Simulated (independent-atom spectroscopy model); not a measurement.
# DyGa₂: photoelectron survey

Material: DyGa₂, density 8.076 g/cm³ (from a cell in the Crystallography Open Database). Simulated survey. Each area is atoms × Dirac-Hartree-Slater cross section × dipole angular factor (unpolarised light) × TPP-2M mean free path, with flat transmission and tabulated elemental binding energies, so there are no chemical shifts. The TPP-2M gap parameter is set to 0, which shortens the paths if the solid is an insulator. Listed are full shells bound by more than 14 eV, with kinetic energy above 150 eV and area above 1 % of the strongest (a doublet is listed only if both partners pass the cuts on binding and kinetic energy, and then whole if its stronger partner passes 1 %); Auger lines and the 2s levels of N, O and F are left out, and shallow levels are bands in real solids.

Conditions: photon energy 1486.7 eV, 54.7° between source and analyser.

```csv
binding energy (eV),assignment,relative intensity
18.7,Ga 3d,13.6
26.3,Dy 5p,5.2
49.9,Dy 5s,1.8
100.0,Ga 3p3/2,25.6
103.5,Ga 3p1/2,13.3
153.6,Dy 4d,67.0
159.5,Ga 3s,13.3
293.2,Dy 4p3/2,22.4
333.5,Dy 4p1/2,10.0
414.2,Dy 4s,8.0
1116.4,Ga 2p3/2,100.0
1143.2,Ga 2p1/2,49.2
1292.0,Dy 3d5/2,84.4
1299.0,Ga 2s,19.5
1333.0,Dy 3d3/2,52.6
```

Task: How do the shares of the listed intensity compare with the atomic fractions?

Result: Dy: 51.7 % of the intensity, 33.3 % of the atoms; Ga: 48.3 % of the intensity, 66.7 % of the atoms. Subshell cross sections and mean free paths differ from peak to peak.
